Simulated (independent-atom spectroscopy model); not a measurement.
## Ion backscattering of TiP₄W₃

Material: TiP₄W₃, density 10.109 g/cm³ (from a DFT-relaxed cell). Calculated for a thin film: kinematic factor at the mean atomic weight, Rutherford cross section in the laboratory frame with L'Ecuyer screening, area = atoms × cross section. Energy loss, isotope splitting and nuclear resonances are left out, resolution is ideal, and atoms about as light as the ion give no peak.

Conditions: 1 MeV ⁴He ions, scattering angle 120°.

```
energy (keV)  assignment  relative intensity  kinematic factor  cross section (b/sr)
         677           P                 5.5            0.6770                  2.03
         778          Ti                 3.0            0.7776                  4.40
         937           W               100.0            0.9368                  48.9
```

Task: How do the shares of the listed intensity compare with the atomic fractions?

Result: W: 92.1 % of the intensity, 37.5 % of the atoms; P: 5.1 % of the intensity, 50.0 % of the atoms; Ti: 2.8 % of the intensity, 12.5 % of the atoms. The Rutherford cross section grows roughly as Z².
